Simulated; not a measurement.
A 5-atom cell of K3OCl (Pm-3m) from a materials database, relaxed with r2SCAN, was run in a plane-wave code under altered settings. All numbers are computed, without spin polarisation but where a row says otherwise.

```
K Cl O
1.0
     5.13810    0.00000    0.02044
     0.00000    5.13822    0.00000
    -0.02046    0.00000    5.13816
K Cl O
3 1 1
Direct
  0.01413 0.00000 0.50004
  0.01426 0.50000 0.00011
  0.51445 0.00000 0.99989
  0.51493 0.50000 0.49993
  0.01453 0.00000 0.00003
```

The base run's other keys:
```yaml
kpoints:
  mp_grid: { grid: [2, 2, 2] }
hamiltonian:
  xc: hse06
scf:
  occupations: { method: fixed }
  n_extra_bands: 5
```

It takes 14 iterations with 2601 plane waves at 420 eV and 8 k points, and leaves a mean stress of +0.58 GPa. The gap over this mesh is 2.213 eV. It ran on 4 threads of Arm Neoverse N1 (shared host).

Outcomes, with energy and stress as changes against the base:
```tsv
setting	outcome	ΔF (meV/atom)	Δ mean stress (GPa)	gap on the mesh (eV)	iterations	wall time
PBE hybrid, exx coeff 0.3, omega 0.1 1/Å	converged	–	-0.1	2.911	15	21 s
PBE hybrid, exx coeff -0.2, omega 0.1 1/Å	refused	–	–	–	–	0.04 s
basis.xc_grid: 3	converged	0.0	0.0	2.213	14	30 s
```
A dash marks a value that wasn't obtained or can't be compared. Stress is positive in compression. The base took 29 s. The base's mesh is coarse for a hybrid, so its own values aren't converged.

- PBE hybrid, exx coeff 0.3, omega 0.1 1/Å. That is 30 % exact exchange, screened with ω = 0.1 1/Å, against HSE06's 25 % screened at 0.208 1/Å. The mean stress moves by -0.1 GPa and the gap on the mesh by +0.698 eV (to 2.911). Totals of different functionals aren't comparable. The program warns that on this mesh the truncation of the exchange isn't bounded, so part of the change can be an error of the mesh.
- PBE hybrid, exx coeff -0.2, omega 0.1 1/Å. It is rejected at once. Error: invalid value for `hamiltonian.xc.exx.coeff`: must be finite and in (0, 1]; got -0.2

Within 1 meV an atom, 0.1 GPa and 0.005 eV of the base stay: basis.xc_grid: 3.

The program warns that its thresholds are loose for a hybrid's stress.

The meshes of the hybrids are coarse, so their gaps aren't converged to the digits shown.
